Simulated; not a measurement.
**Formation energy of CsCl-type AcSe**

Level of theory: DFT, PBEsol, scalar-relativistic, no spin polarisation; plane waves to 600 eV with PAW datasets, 8×8×8 k-mesh, Gaussian smearing of 0.05 eV. The datasets are the program's generated set soft_2.

This is a trial structure made by placing the elements on a prototype's sites, so it needn't be the stable form.

The structure is cubic, space group Pm-3m (No. 221). Conventional cell: a = 3.779 Å, b = 3.779 Å, c = 3.779 Å, α = 90.00°, β = 90.00°, γ = 90.00°. Ac (site symmetry m-3m) is surrounded by 8 Se at 3.27 Å. Around Se (site symmetry m-3m) lie 8 Ac at 3.27 Å. (Neighbours are counted to 15 % beyond the shortest distance.)

The elements were computed in their standard states with the same datasets, cutoff and functional (metals past bismuth relaxed, though not below 94.5 % of their measured volumes, the rest of the way estimated from pressure and bulk modulus). Total energies depend on the potentials used, so only differences within one code and one set of settings carry meaning.

Energy of the relaxed cell (2 atoms, smearing extrapolated to zero): -21286.017 eV. Elements, in eV/atom: Ac -15858.377, Se -5424.208.

What is the formation energy?

[-21286.017 − (1 × -15858.377 + 1 × -5424.208)] / 2 = -1.72 eV/atom, or -166 kJ per mole of atoms.

The value is for 0 K, without zero-point energy. Uncorrected semilocal values for oxides, chalcogenides and halides often miss by tenths of an eV an atom. A negative value shows stability against the elements alone, not against other compounds or structures.

The calculation's cell holds 37 valence electrons, an odd number. Without magnetic order each band takes two, so one stays part-filled and the crystal must be a metal. A formal count (Ac³⁺, Se²⁻) leaves 1 electron a formula unit beyond the anions' closed shells. It goes into the bands above the anion p states, which fits the metal found.

No spin–orbit coupling, a notable omission for heavy elements. Spin polarisation wasn't tried.

Timing: 5 of the runs behind this (PBEsol single point; inputs of 2 atoms) needed 3.2 to 10 s of wall time each (median 3.3 s), on 4 threads (processor not recorded). The program was a development build.
